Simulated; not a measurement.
**WS: computed property card**

WS:
```yaml
crystal:
  lattice:
    - [3.07869, 0.00000, 0.00000]
    - [-1.53935, 2.66623, 0.00000]
    - [0.00000, 0.00000, 3.42474]
  atoms:
    - { symbol: W, position: [0.00000, 0.00000, 0.00000] }
    - { symbol: S, position: [0.33333, 0.66667, 0.50000] }
```

Space group P-6m2 (No. 187); conventional cell a = 3.079 Å, b = 3.079 Å, c = 3.425 Å, α = 90.00°, β = 90.00°, γ = 120.00°.

Method: PBEsol in a plane-wave PAW code. The cell and atoms are relaxed at this level. Other levels are named where they apply.

### Cell and energy

```
Quantity                                                      Result
-----------------------------------------------------  -------------
Volume per atom                                             14.06 Å³
Density                                                  12.75 g/cm³
Formation energy from the elements (no fitted shifts)  0.001 eV/atom
```

### Electronic structure

```
Property                                                                     Value
------------------------------------  --------------------------------------------
Electronic character                                             metallic (no gap)
Density of states at the Fermi level  0.90 states/eV per atom (mean over ±0.08 eV)
Gap with spin–orbit coupling                                       none (metallic)
```

### Magnetism

```
Quantity                                           Value
--------------  ----------------------------------------
Magnetic order  non-magnetic (starting moments vanished)
```

### Mechanics

```
Item                                  Value
----------------------------------  -------
Bulk modulus (Birch–Murnaghan fit)  236 GPa
Pressure derivative B′                  4.8
```

### Phonons

```
Quantity                                        Value
-----------------------------  ----------------------
Highest zone-centre frequency                317 cm⁻¹
Zone-centre stability          no imaginary mode at Γ
```

The start of the workflow was typed in or built on a structure type; neither database checked (COD, Materials Project) lists it. Its standing as an ambient phase is unchecked. Symmetry was held in the PBEsol relaxation. The workflow began spin-polarised and lost its moments. As this level gives no gap, phonon frequencies hold no LO–TO term and depend on the k-mesh and smearing (Fermi–Dirac, 0.1 eV here). The references are the lowest solids computed at this level, not always the standard phases. Spin–orbit coupling is left out wherever it is not named.

Potentials: the earlier of the program's two PAW sets. The files were generated under PBE; for other functionals the program regenerates the frozen cores, and for LDA and PBEsol the local potential too.
